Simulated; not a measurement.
The relaxed structure here is a generated cell of NiCl2: the first start was made by a random draw of sites in a space group, and the end was not matched to a known phase here, so it may be hypothetical.

One starting cell of NiCl2 (a randomly generated symmetric cell of NiCl2 (space group No. 225)) was relaxed twice with the program (plane waves, PAW, scalar-relativistic): with PBEsol at 420 eV and with PBE at 420 eV. The PBEsol result:

Space group Fm-3m (No. 225); a = b = c = 5.9675 Å, α = β = γ = 90.00°

```tsv
atom	site	symmetry	x	y	z
Cl	8c	-43m	0.2500	0.2500	0.2500
Ni	4a	m-3m	0.0000	0.0000	0.0000
```
(The calculation used a cell of 3 atoms; values per cell refer to that cell.)

```json
[
 {"quantity": "space group", "PBEsol": "Fm-3m", "PBE": "Fm-3m"},
 {"quantity": "volume (Å³/atom)", "PBEsol": "17.71", "PBE": "19.02"},
 {"quantity": "a (Å)", "PBEsol": "5.968", "PBE": "6.111"},
 {"quantity": "gap (eV, no spin-orbit coupling)", "PBEsol": "0.00", "PBE": "0.00"},
 {"quantity": "spin order", "PBEsol": "ferromagnetic", "PBE": "ferromagnetic"},
 {"quantity": "net moment (μB/atom)", "PBEsol": "0.67", "PBE": "0.67"}
]
```

Both levels end in the same structure; PBE's volume is 7.4 % larger. Neither column is exact.

Spin states reached: ferromagnetic; spin orders were not searched systematically. The d or f electrons are treated with no Hubbard U. A magnetic insulating state can be missed without it.

The run could not lose the symmetry of its start: the end is stationary, and may be a saddle point rather than a minimum.

All atoms sit on sites fixed by symmetry, so only the cell could relax.

The program is a code for electronic structure.
